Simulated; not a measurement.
Ca$_{3}$AsN (anti-perovskite), relaxed with LDA (plane waves, PAW): a = b = c = 4.644 Å, α = β = γ = 90.00°.

gap (eV): 0.54
ΔH_f (eV/atom): -1.28
B₀ by P(V) fit (GPa): 71.9

### Question
The same phase is relaxed and computed with PBE in the same code. What are the cell and these values now?

### Answer
a = 4.7631 Å, b = 4.7631 Å, c = 4.7631 Å, α = 90.00°, β = 90.00°, γ = 90.00°.

* **gap (eV)**: 0.73
* **ΔH_f (eV/atom)**: -1.08
* **B₀ by P(V) fit (GPa)**: 60.6

Standing as an ambient phase not checked: Ca3AsN, anti-perovskite. Unstable at this level: Ca3AsN, anti-perovskite with LDA. All cells were relaxed under the symmetry of their starts (and spin orders); stability against distortions was not tested throughout. Spin–orbit coupling is left out wherever it is not named.

Potentials: the later of the program's two PAW sets.

The program is a plane-wave DFT code.

Formation energies count from the lowest solids of the elements computed at the same level, not from gases.
